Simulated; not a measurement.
**¹⁷O NMR of the central transition in Ga2H6Se3O12**

Cell: a Materials Project structure (computed, not necessarily an observed phase), taken as it stands.

Space group R3c:H (No. 161); a = 9.3893, c = 20.1191 Å, γ = 120.00°.

```
site  Wyckoff  site symmetry       x       y       z
 Ga1       6a             3.  0.0000  0.0000  0.1231
 Ga3       6a             3.  0.0000  0.0000  0.3589
  H5      18b              1  0.7783  0.0780  0.4105
 H11      18b              1  0.9110  0.1044  0.4662
  Se      18b              1  0.7214  0.8253  0.7434
 O23      18b              1  0.8636  0.4825  0.3994
 O29      18b              1  0.8191  0.2926  0.5105
 O35      18b              1  0.8038  0.9618  0.8095
 O41      18b              1  0.8602  0.0459  0.4245
```

One atom of each set is listed; the run and its k-mesh use a cell of 46 atoms with edges of 8.62, 8.62, 8.62 Å.

Level of theory: DFT, r2SCAN, plane waves and PAW, scalar-relativistic, 500 eV cutoff, Γ-centred 3×3×3 k-points, Fermi–Dirac smearing 0.02 eV.

¹⁷O has I = 5/2 and Q = -25.58 mb (Pyykkö 2018); at 16.4 T its Larmor frequency is ν₀ = 94.7 MHz. Only the quadrupole interaction is simulated: positions count from each site's isotropic chemical shift, and shift anisotropy, dipolar and J coupling are left out.

Question: Simulate the second-order pattern (static powder, Gaussian broadening 1 kHz) of site O41 (2 H at 0.99–1.00 Å, 1 Ga at 2.05 Å).

Answer: The calculation gives C_Q = 9.70 MHz and η = 0.52, so ν_Q = 1.46 MHz and the centre of gravity lies at -68.8 ppm (-6.52 kHz).

(offset (kHz), height): (-33.16, 0), (-31.51, 1), (-29.85, 27), (-28.19, 36), (-26.53, 38), (-24.87, 39), (-23.21, 41), (-21.55, 43), (-19.89, 45), (-18.23, 48), (-16.57, 51), (-14.91, 56), (-13.25, 61), (-11.59, 70), (-9.93, 92), (-8.27, 83), (-6.61, 70), (-4.95, 66), (-3.29, 64), (-1.64, 63), (0.02, 63), (1.68, 56), (3.34, 56), (5.00, 67), (6.66, 100), (8.32, 63), (9.98, 42), (11.64, 37), (13.30, 34), (14.96, 25), (16.62, 1), (18.28, 0)


At this cell the r2SCAN pressure is -6 GPa, so with r2SCAN the cell would shrink if it were relaxed. The entry's cell may itself be off. The largest force is 1.1 eV/Å, so the atoms aren't at the calculated equilibrium and relaxing them would move these values.

Timing: the run behind this (46 atoms in its input) took 1.8 min (wall time) on one thread of Intel Xeon 6975P-C (Granite Rapids). Launch command: `dft run input.yaml --threads 1 --pin off --max-ram 2560MiB --backend cpu --events-out ev --progress --plain --runs-dir out`. The host was shared, and the program was a development build.
